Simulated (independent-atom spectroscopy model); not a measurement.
Peak areas are calculated for a homogeneous solid (computed cross sections, dipole angular factors, TPP-2M paths, tabulated binding energies of the elements, no chemical shifts). The TPP-2M gap parameter is set to 0, which shortens the paths if the solid is an insulator. The tabulated P 2p energy lies about 5 eV above that of elemental phosphorus, near the values of phosphates. Listed are full shells bound by more than 14 eV, with kinetic energy above 150 eV and area above 1 % of the strongest (a doublet is listed only if both partners pass the cuts on binding and kinetic energy, and then whole if its stronger partner passes 1 %); Auger lines and the 2s levels of N, O and F are left out, and shallow levels are bands in real solids. Conditions: photon energy 1486.7 eV, 54.7° between source and analyser; density 5.02 g/cm³.

Task: Every element of the compound shows at least one peak. Which elements are present, and in what ratio?

```tsv
binding energy (eV)	relative intensity
16.2	6.1
30.8	16.7
32.6	8.7
56.4	8.7
135.3	40.8
136.2	20.8
189.3	59.4
202.3	95.2
205.0	65.5
360.6	100.0
376.1	50.6
466.6	37.7
```

In this model the signal per atom, relative to the largest, is 0.238 for the peak at 189.3, 1.00 for the peak at 360.6.

Result: Nb₂P₅. Assignments: 16.2 P 3s, 30.8 Nb 4p3/2, 32.6 Nb 4p1/2, 56.4 Nb 4s, 135.3 P 2p3/2, 136.2 P 2p1/2, 189.3 P 2s, 202.3 Nb 3d5/2, 205.0 Nb 3d3/2, 360.6 Nb 3p3/2, 376.1 Nb 3p1/2, 466.6 Nb 3s. Intensity over signal per atom gives P 59.4/0.238 ≈ 250, Nb 100.0/1.00 ≈ 100, in the ratio 5 : 2.
